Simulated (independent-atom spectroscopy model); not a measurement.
NaTiO₂: electron backscattering and penetration

Material: NaTiO₂, density 4.025 g/cm³ (from a DFT-relaxed cell). Simulated by single-scattering Monte Carlo in a thick homogeneous target (6000 tracks per energy, so values carry statistical noise): Dirac partial-wave elastic cross sections of free atoms and continuous slowing down by the Joy-Luo formula, without straggling or secondary electrons. Tracks are followed down to 3 % of the beam energy or 100 eV, whichever is larger.

Beam tilt 0° from the normal.

| beam (keV) | backscatter coefficient | mean exit energy / beam energy | depth holding 99 % of tracks (nm) | median deposition depth (nm) | radius holding 90 % of exits (nm) |
| --- | --- | --- | --- | --- | --- |
| 3 | 0.18 | 0.63 | 93 | 33 | 51 |
| 7 | 0.17 | 0.62 | 370 | 140 | 220 |
| 15 | 0.17 | 0.61 | 1300 | 490 | 810 |

Run: 0.88 s of CPU time on 1 thread of Intel(R) Xeon(R) Processor @ 2.60GHz (shared host), peak memory 0.87 GiB.
